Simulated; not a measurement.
An input:

Input:
```yaml
crystal:
  lattice:
    - [3.4668646659, 0.0, 0.0]
    - [-1.7334323329, 3.0023928721, 0.0]
    - [0.0, 0.0, 33.0]
  periodic: [true, true, false]
  atoms:
    - { symbol: Te, position: [0.3333333333, 0.6666666667, 0.5543913534] }
    - { symbol: Te, position: [0.3333333333, 0.6666666667, 0.4456086466] }
    - { symbol: Mo, position: [0.0, 0.0, 0.5] }
kpoints:
  mp_grid: { grid: [12, 12, 1] }
basis: { xc_grid: 2 }
hamiltonian:
  xc: lda
  pseudopotentials: { kind: paw }
scf:
  occupations: { method: gaussian, width: 0.01 }
relax:
  f_tol: 0.002
  max_steps: 80
  cell: { stress_2d_tol: 0.01 }
output:
  eigenvalues: true
```

Task: How many symmetry operations and irreducible k-points will the run report?

Result: 12 operations, 19 of 144 k-points.

Task: With a cutoff of 420 eV, how many plane waves at Γ?

Result: 6693.

It took about 90 core-seconds (a rough figure) on shared server cores.

Space group P-6m2 (1H). A layer that has been made, often on a substrate. The LDA relaxation kept the symmetry of its start; whether a distortion lowers the energy is not shown. The run is not spin-polarised. Spin–orbit coupling is left out wherever it is not named.

Potentials: the later of the program's two PAW sets.

The program is a plane-wave DFT code.
